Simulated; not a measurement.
A starting guess for Nb$_{2}$Si:

```
CELL_PARAMETERS angstrom
      4.26250     0.00000     0.00000
     -2.13125     3.69144     0.00000
      0.00000     0.00000     5.22274
ATOMIC_POSITIONS crystal
  Si 0.33333 0.66667 0.25000
  Si 0.66667 0.33333 0.75000
  Nb 0.00000 0.00000 0.00000
  Nb 0.00000 0.00000 0.50000
  Nb 0.33333 0.66667 0.75000
  Nb 0.66667 0.33333 0.25000
```

### Question
What pressure does plane-wave PAW r²SCAN find here?

### Answer
45.3 GPa.

### Question
Cell and atoms are relaxed under the start's symmetry. What changes?

### Answer
The volume grows by 18.4 % and the energy changes by -328 meV/atom; space group P6_3/mmc. Structure at the end of this first relaxation, on a coarse k-mesh:
```
CELL_PARAMETERS angstrom
      4.57046     0.00000     0.00000
     -2.28523     3.95814     0.00000
      0.00000     0.00000     5.38007
ATOMIC_POSITIONS crystal
  Si 0.33333 0.66667 0.25000
  Si 0.66667 0.33333 0.75000
  Nb 0.00000 0.00000 0.00000
  Nb 0.00000 0.00000 0.50000
  Nb 0.33333 0.66667 0.75000
  Nb 0.66667 0.33333 0.25000
```

A made-up cell: these elements were put on the sites of a structure type; neither database checked (COD, Materials Project) lists it. Its standing as an ambient phase is unchecked. Symmetry was held in the r²SCAN relaxation; its stability against distortions is not shown here. The run is not spin-polarised.

Potentials: the later of the program's two PAW sets.
